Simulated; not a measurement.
Al$_{2}$O$_{3}$:
```xyz
10
Lattice="2.3869 1.3781 4.3381 -2.3869 1.3781 4.3381 0.0000 -2.7562 4.3381" Properties=species:S:1:pos:R:3 pbc="T T T"
Al     0.0000     0.0000     4.5820
Al     0.0000     0.0000     1.9252
Al     0.0000     0.0000     8.4323
Al     0.0000     0.0000    11.0892
O     -0.9268     1.3781     7.5917
O     -0.7301    -1.4917     7.5917
O      1.6569     0.1136     7.5917
O      0.9268    -1.3781     5.4226
O      0.7301     1.4917     5.4226
O     -1.6569    -0.1136     5.4226
```

Relaxed with PBEsol. Special points in fractions of this cell's reciprocal vectors: Γ (0.000, 0.000, 0.000); T (0.500, 0.500, 0.500); H2 (0.766, 0.234, 0.500); H0 (0.500, -0.234, 0.234); L (0.500, 0.000, 0.000); S0 (0.367, -0.367, 0.000); S2 (0.633, 0.000, 0.367); F (0.500, 0.000, 0.500).

Problem. List the band energies nearest the valence-band maximum at these points for PBEsol in a plane-wave PAW code.

Solution. In eV from the valence-band maximum; about four levels below and three above (degenerate sets whole), none deeper than 8.9 eV; points with the same levels are listed once.

```tsv
k	below	above
Γ	-0.50 -0.50 -0.04 -0.04 0.00	6.03 8.92 10.60
T	-0.37 -0.37 -0.37 -0.37	8.47 8.47 10.92 10.92
H2	-0.84 -0.84 -0.50 -0.50	9.52 9.52 9.93 9.93
L	-0.91 -0.91 -0.27 -0.27	9.26 9.26 9.48 9.48
S0	-0.88 -0.85 -0.56 -0.28	9.34 9.34 9.54
F	-1.01 -0.91 -0.74 -0.25	9.42 9.54 9.73
```

Space group R-3c (corundum). Symmetry was held in the PBEsol relaxation.

Potentials: the later of the program's two PAW sets.
